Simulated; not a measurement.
## Two structure types, many compounds: AlB2 type, P6/mmm against C54 type, Fddd

Candidates compared on computed values. The same compounds were relaxed in two structure types, A (AlB2 type, P6/mmm) and B (C54 type, Fddd). The sign of the energy difference maps which chemistry favours which net.

The reference row is PtGe2. Energies compare within a row alone.

Computed with a plane-wave PAW program. energies: PBE, total energy at 0 K with the change to a 700 eV cutoff added (comparable within one formula alone); volumes: PBE, relaxed cell; gaps, gap of B: PBE; electronegativity spread: pymatgen's element table; height above the lowest phase: PBE, against the lowest phase of the formula computed here.

Model: ΔE = E(B) − E(A); volume change = V(B)/V(A) − 1; shift = ΔE − ΔE_ref.

```csv
crystal,E of A (eV/atom),E of B (eV/atom),V of A (Å³/atom),V of B (Å³/atom),gap of A (eV),gap of B (eV),electronegativity spread (Pauling),lower of the two above the lowest phase (meV/atom),E(B) − E(A) (meV/atom),volume change (%),ΔE against the reference (meV/atom)
MoGe2,−4514.932,−4515.377,16.39,15.57,0.00,0.00,0.15,0,−445.0,−5.0,−194
"PtGe2, reference",−7037.418,−7037.669,17.42,17.52,0.00,0.00,0.27,170,−251.0,0.6,0
PdGe2,−5187.490,−5187.680,17.28,17.21,0.00,0.00,0.19,140,−190,−0.4,61
NiSi2,−2370.204,−2370.454,13.11,12.74,0.00,0.00,0.01,347,−250,−2.8,1
RhSi2,−2558.038,−2558.394,13.90,13.77,0.00,0.00,0.38,0,−356.0,−0.9,−105
RhGe2,−4997.374,−4997.697,16.36,15.90,0.00,0.00,0.27,46,−323.0,−2.8,−72
```

Started from generated or typed cells, with no claim that the phase is known: MoGe2; PtGe2; PdGe2; NiSi2; RhSi2; RhGe2. Run without spin polarisation: NiSi2. No gap (0.00) means none at this level, which can close a small real gap. Spin–orbit coupling is left out unless named.

Arithmetic for RhSi2:

ΔE = 1000 × (−2558.394 − (−2558.038)) = −356.0 meV/atom; volume change: 100 × (13.77/13.90 − 1) = −0.9 %; ΔE against the reference: (−356.0) − (−251.0) = −105 meV/atom.

For PtGe2, step by step:

ΔE = 1000 × (−7037.669 − (−7037.418)) = −251.0 meV/atom; volume change: 100 × (17.52/17.42 − 1) = 0.6 %.

By ΔE (most in favour of B first): MoGe2 (−445.0 ± 6.9), RhSi2 (−356.0 ± 6.9), RhGe2 (−323.0 ± 6.9), PtGe2 (−251.0 ± 6.9) ≈ NiSi2 (−250 ± 6.9), PdGe2 (−190 ± 6.9). The ± follows from allowances picked for this note (energies 0.004 eV/atom, energies 0.004 eV/atom, 4 meV/atom on the figure itself), carried to first order and added in quadrature; ≈ joins neighbours closer than their two ± added in quadrature.

A is lower for no row; B is lower for MoGe2, PtGe2, PdGe2, NiSi2, RhSi2, RhGe2.

Phases never computed could lie lower. Vibrational terms are left out. Caveats that name a compound hold for one or both of its types. Rows are a sample of the formulas computed in both types, kept where one of the types is near the lowest computed phase for half the rows or more. Limits of the draw: compounds alone, the lowest cell of each type. As a rule kept out of such tables: 4f compounds, open-shell compounds run without a Hubbard term, cells found unstable in the tests at hand, cells close to a higher symmetry, and runs set to a pressure or over 12 % in volume from the crystal's fullest run.
